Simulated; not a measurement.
The relaxed structure here is a generated cell of SnS2: the first start was made by placing the elements on the sites of a structure type, and the end was not matched to a known phase here, so it may be hypothetical. Known forms of SnS2 include space group No. 164.

A relaxed structure of SnS2. Space group I4/mmm (No. 139). The numbers are results of PBEsol (plane waves to 420 eV, PAW, scalar-relativistic), not measurements.

```cif
data_S4Sn2
_chemical_formula_sum 'Sn2 S4'
_space_group_name_H-M_alt 'I4/mmm'
_space_group_IT_number 139
_space_group_name_Hall '-I 4 2'
_cell_length_a 3.36730
_cell_length_b 3.36730
_cell_length_c 9.99963
_cell_angle_alpha 90.000
_cell_angle_beta 90.000
_cell_angle_gamma 90.000
loop_
_atom_site_label
_atom_site_type_symbol
_atom_site_symmetry_multiplicity
_atom_site_Wyckoff_symbol
_atom_site_fract_x
_atom_site_fract_y
_atom_site_fract_z
_atom_site_occupancy
Sn1 Sn 2 a 0.00000 0.00000 0.00000 1
S1 S 4 e 0.00000 0.00000 0.34939 1
```
(The calculation used a cell of 3 atoms; values per cell refer to that cell.)

- Volume per atom: 18.90 Å³
- Band gap: no gap (metallic)
- Density of states at the Fermi level: about 0.54 states/eV/atom (0.05 eV Fermi–Dirac broadening, 19×19×19 k-mesh)
- Shortest distances: S–Sn 2.82 Å; S–S 3.01 Å; Sn–Sn 3.37 Å
- k-mesh: 19×19×19

Band energies at high-symmetry points (eV from the Fermi level; labels of this space group; no spin-orbit coupling), from −5 eV up to 2.1 eV:

```json
[
 {"point": "Γ", "energies": "-1.43 -1.43 -1.36 -1.31 -1.31 -1.02"},
 {"point": "X", "energies": "-4.21 -2.64 -1.93 -1.26 1.47"},
 {"point": "P", "energies": "-4.91 -3.19 -3.04 -3.04 -0.32 1.67"},
 {"point": "N", "energies": "-3.03 -1.42 -0.68 -0.22 1.52"},
 {"point": "M", "energies": "-2.46 -2.46 -2.27 0.30 0.30 1.00"},
 {"point": "S", "energies": "-4.69 -3.87 -0.90 -0.39 -0.06 0.23"},
 {"point": "S0", "energies": "-4.69 -3.87 -0.90 -0.39 -0.06 0.23"},
 {"point": "R", "energies": "-4.18 -3.72 -2.59 -1.88 -1.10 1.55"}
]
```

No spin polarisation in the result.

The run could not lower the symmetry of its start; a shaken copy of this end point relaxes with PBEsol to P-3m1 (No. 164), 0.51 eV/atom lower.
